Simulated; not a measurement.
Br (molecular I2 type), relaxed with PBE (plane waves, PAW): a = 8.725 Å, b = 4.270 Å, c = 8.711 Å, α = 90.00°, β = 90.00°, γ = 90.00°.

- gap (eV): 1.36

Question: The same phase is relaxed and computed with r²SCAN+D4 in the same code. What are the cell and these values now?

Answer: a = 6.9050 Å, b = 4.2049 Å, c = 8.7050 Å, α = 90.00°, β = 90.00°, γ = 90.00°.

gap (eV): 1.66

Relaxed far from the usual cell of the phase: Br, molecular I2 type with PBE. Gas or liquid at ambient conditions: Br, molecular I2 type. Weakly bound layers, chains or molecules computed without a dispersion correction, so cells and soft constants are ill determined: Br, molecular I2 type with PBE. All cells were relaxed under the symmetry of their starts (and spin orders); stability against distortions was not tested throughout. Scalar-relativistic: spin–orbit coupling is off unless named, which matters more the heavier the elements.

Potentials: the later of the program's two PAW sets.

The program is a plane-wave DFT code.
